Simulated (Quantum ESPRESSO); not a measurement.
Field gradients of LiBH4 from PBE PAW (JTH datasets; density from pw.x of a modified build of Quantum ESPRESSO, gradients reconstructed from it by a script). The input of pw.x:

```
&CONTROL
  calculation = 'scf'
  prefix = 'x'
  pseudo_dir = './pseudo'
  outdir = './out'
  tprnfor = .true.
/
&SYSTEM
  ibrav = 0
  nat = 12
  ntyp = 3
  ecutwfc = 60
  ecutrho = 240
  occupations = 'fixed'
  nbnd = 14
/
&ELECTRONS
  conv_thr = 1e-11
/
ATOMIC_SPECIES
Li 6.940 Li.GGA_PBE-JTH.UPF
B 10.810 B.GGA_PBE-JTH.UPF
H 1.008 H.GGA_PBE-JTH.UPF
CELL_PARAMETERS angstrom
    4.202779893255     0.000000000000     0.000000000000
   -2.101389946627     3.639714154073     0.000000000000
    0.000000000000     0.000000000000     7.420120000000
ATOMIC_POSITIONS crystal
Li     0.333333000000     0.666667000000     0.113950000000
Li     0.666666333333     0.333333666667     0.613950000000
B      0.333333000000     0.666667000000     0.540990748398
B      0.666666333333     0.333333666667     0.040990748398
H      0.333333000000     0.666667000000     0.371280000000
H      0.666666333333     0.333333666667     0.871280000000
H      0.175159166667     0.350319333333     0.591380000000
H      0.824840166667     0.175159833333     0.091380000000
H      0.649680666667     0.824840833333     0.591380000000
H      0.824840166667     0.649681333333     0.091380000000
H      0.175159166667     0.824840833333     0.591380000000
H      0.350318666667     0.175159833333     0.091380000000
K_POINTS automatic
6 6 3 0 0 0
```
The cell was made here from a computed Materials Project entry: B3 and its equivalents moved by 0.04 Å along (0.00, 0.00, 1.00), space group kept. The parent is LiBH4 in P6₃mc; whether this form has been observed was not checked. Stability against distortions was not tested.

Vzz is the sum of three terms, each taken along its main axis: the smooth valence density, the ions (nucleus and frozen core) with the augmentation charges of all other spheres, and the all-electron minus smooth density in the atom's own sphere. The split hangs on the datasets.  Cores are frozen. Against all-electron runs on small test molecules, this scheme's |Vzz| missed by +19 % on B, −3 to +1 % on H.

```json
[
 {"site": "B (atoms 3, 4)", "smooth valence density": "0.088", "ions and other spheres": "-0.069", "own sphere": "?", "Vzz (a.u.)": "?"},
 {"site": "H1 (atoms 5, 6)", "smooth valence density": "-0.390", "ions and other spheres": "0.577", "own sphere": "?", "Vzz (a.u.)": "?"},
 {"site": "H2 (atoms 7, 8, 9, 10, 11, 12)", "smooth valence density": "-0.325", "ions and other spheres": "0.512", "own sphere": "?", "Vzz (a.u.)": "?"}
]
```

Question: Complete the blanks.

Answer: 
- B (atoms 3, 4), own sphere: 0.027
- B (atoms 3, 4), Vzz (a.u.): 0.046
- H1 (atoms 5, 6), own sphere: 0.000
- H1 (atoms 5, 6), Vzz (a.u.): 0.186
- H2 (atoms 7, 8, 9, 10, 11, 12), own sphere: -0.001
- H2 (atoms 7, 8, 9, 10, 11, 12), Vzz (a.u.): 0.186
